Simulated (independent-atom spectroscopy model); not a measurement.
**X-ray reflectivity of WO₃ / SiC**

Model calculation of the specular X-ray reflectivity by Parratt recursion with Névot-Croce roughness and Henke factors; no beam divergence or background; θ is the grazing angle of incidence, not 2θ. Photon energy 17479.3 eV; layers from the top.

| layer | density (g/cm³) | thickness (nm) | roughness of its top (nm) |
| --- | --- | --- | --- |
| WO₃ | 6.67 | 2.69 | 0.9 |
| SiC | 3.21 | substrate | 0.2 |

(θ (°), log₁₀ R): (0.100, -0.05), (0.150, -0.99), (0.200, -1.49), (0.250, -1.85), (0.300, -2.16), (0.350, -2.45), (0.400, -2.75), (0.450, -3.06), (0.500, -3.39), (0.550, -3.75), (0.600, -4.13), (0.650, -4.51), (0.700, -4.83), (0.750, -5.00), (0.800, -5.06), (0.850, -5.09), (0.900, -5.13), (0.950, -5.19), (1.000, -5.28), (1.050, -5.37), (1.100, -5.47), (1.150, -5.57), (1.200, -5.68), (1.250, -5.77), (1.300, -5.87), (1.350, -5.96), (1.400, -6.04), (1.450, -6.13), (1.500, -6.21), (1.550, -6.29), (1.600, -6.37), (1.650, -6.46), (1.700, -6.54), (1.750, -6.61), (1.800, -6.69), (1.850, -6.77), (1.900, -6.85), (1.950, -6.93), (2.000, -7.00), (2.050, -7.08), (2.100, -7.16), (2.150, -7.23), (2.200, -7.31), (2.250, -7.38), (2.300, -7.46), (2.350, -7.54), (2.400, -7.61), (2.450, -7.69), (2.500, -7.76), (2.550, -7.84)

The reflectivity stays below one half from 0.15° on. Away from its ends the grid shows no minima deeper than 0.02 in log₁₀ R, and log₁₀ R is -7.8 at 2.55°.
